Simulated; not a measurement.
According to plane-wave PAW PBEsol, GaCo in the CsCl type structure (Pm-3m) relaxes to a = 2.840 Å. Its formation energy from the elements is -0.33 eV/atom, with no fitted shifts.

Electronic character: metallic (no gap). Gap from PBEsol with spin–orbit coupling: none (metallic). The magnetic state found is non-magnetic (starting moments vanished).

The bulk modulus is 200 GPa. The relaxed-ion elastic constants in GPa are C11 = 248, C12 = 177, C44 = 123. The elastic constants imply a Debye temperature near 419 K. The highest mode at Γ lies at 244 cm⁻¹.

The PBEsol relaxation kept the symmetry of its start; of distortions, only those at the zone centre were tested. The workflow began spin-polarised and lost its moments. As this level gives no gap, shear constants depend on the k-mesh and smearing (Fermi–Dirac, 0.1 eV here). As this level gives no gap, phonon frequencies hold no LO–TO term and depend on the k-mesh and smearing (Fermi–Dirac, 0.1 eV here). The references are the lowest solids computed at this level, not always the standard phases. Scalar-relativistic: spin–orbit coupling is off unless named, which matters more the heavier the elements.

Potentials: the later of the program's two PAW sets.
